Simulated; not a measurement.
**InSb and its competing phases**

Method: DFT PBE, scalar-relativistic, plane waves, PAW. All cells share a 420 eV cutoff and Γ-centred k meshes spaced at most about 0.3 Å⁻¹ (about 0.25 or finer for metals, 2π included). No spin polarisation.

The zero of energy is the elements' standard structures at the same level; no fitted shifts are applied.

Temperature and zero-point effects are left out. Spin–orbit coupling, which can matter for Sb, is left out.

The competitors are the elements and 5 reference phases of this chemical system (from databases or known types: In2Sb, In3Sb, In5Sb3, InSb, InSb3), relaxed at the same level; other known phases may be missing.

The candidate was reached from: random cell.

```xyz
6
Lattice="5.7770 0.0000 0.0000 0.0000 5.7770 0.0000 0.0000 0.0000 8.7417" Properties=species:S:1:pos:R:3 pbc="T T T"
In    2.8885    0.0000    0.0000
In    0.0000    2.8885    0.0000
In    2.8885    2.8885    0.0000
Sb    0.0000    0.0000    7.1242
Sb    0.0000    0.0000    1.6176
Sb    0.0000    0.0000    4.3709
```

Task: Is it stable, and against what?

Result: Not the lowest form: another structure of the same formula lies lower. Its formation energy is 0.461 eV/atom. The lowest competing phase at this composition is this:

| phase | space group | source | share of atoms | ΔE_f (eV/atom) |
| --- | --- | --- | --- | --- |
| InSb | F-43m (No. 216) | COD | 1.0000 | -0.128 |

The candidate lies 0.59 eV/atom above this phase. The candidate matches no cell in the subsets of the Crystallography Open Database and the Materials Project at hand. The margin is far too high for a likely synthesis. It holds Sb–Sb units of three or more atoms (shortest 2.75 Å).
